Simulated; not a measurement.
**NaB4 and its competing phases**

Level of theory: DFT PBE, scalar-relativistic, plane waves, PAW. All cells share a 420 eV cutoff and Γ-centred k meshes spaced about 0.3 Å⁻¹ or finer (0.25 for metals, 2π included). No spin polarisation.

Formation energies are uncorrected and refer to the elements' standard structures at the same level.

All energies are static (0 K, no zero-point motion).

The competitors are the elements and 3 reference phases of this chemical system (from databases or known types: Na2B29, Na3B20, NaB15), relaxed at the same level; other known phases may be missing.

The candidate was reached from: PtF4 type (P1), changed on relaxing.

```
CELL_PARAMETERS angstrom
3.06764 -3.41369 0.00000
3.06764 3.41369 0.00000
-3.06607 0.00000 4.98501
ATOMIC_POSITIONS crystal
Na 0.05428 0.89109 0.56900
Na 0.89109 0.05428 0.06900
B 0.71320 0.42836 0.77482
B 0.51763 0.33814 0.23546
B 0.44062 0.49537 0.49650
B 0.54427 0.12910 0.42477
B 0.49537 0.44062 0.99650
B 0.12910 0.54427 0.92477
B 0.33814 0.51763 0.73546
B 0.42836 0.71320 0.27482
```

The lowest competing mixture at this composition:

```csv
phase,space group,source,share of atoms,ΔE_f (eV/atom)
Na,-,element,0.0800,-0.0014
Na3B20,Cmmm (No. 65),Materials Project,0.9200,-0.060
```

The lowest database cell of Na (-0.0014) lies slightly below the reference, hence the non-zero entry.

Question: What are the hull's energy here, the candidate's formation energy and its margin?

Answer: The hull lies at -0.055 eV/atom, the weighted sum of the last column. The candidate has 0.179 eV/atom, which is 0.23 eV/atom above it. The candidate matches no cell in the subsets of the Crystallography Open Database and the Materials Project at hand. The margin is far too high for a likely synthesis. It holds B–B bonds in all directions (shortest 1.60 Å).
